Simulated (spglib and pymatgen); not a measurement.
**MgTl in Pm-3m**

Space group Pm-3m (No. 221); a = b = c = 3.638 Å, α = β = γ = 90.00°

```json
[
 {"atom": "Mg", "site": "1a", "symmetry": "m-3m", "x": "0.0000", "y": "0.0000", "z": "0.0000"},
 {"atom": "Tl", "site": "1b", "symmetry": "m-3m", "x": "0.5000", "y": "0.5000", "z": "0.5000"}
]
```

The cell is strained by +3 % along [110]; perpendicular directions and fractional coordinates are kept.

What space group results, and how do the sites split?

Orthorhombic, point group mmm (order 8, from 48), Pearson symbol oS4. (No energy is implied.) Sites in one of the equivalent settings:

Space group Cmmm (No. 65); a = 5.1446 Å, b = 5.2990 Å, c = 3.6378 Å, α = 90.00°, β = 90.00°, γ = 90.00°

| atom | site | symmetry | x | y | z |
|---|---|---|---|---|---|
| Mg | 2a | mmm | 0.0000 | 0.0000 | 0.0000 |
| Tl | 2c | mmm | 0.0000 | 0.5000 | 0.5000 |

Coordinates from mp-11498 of the Materials Project (computed, not measured). By spglib and pymatgen, symprec 0.01 Å.
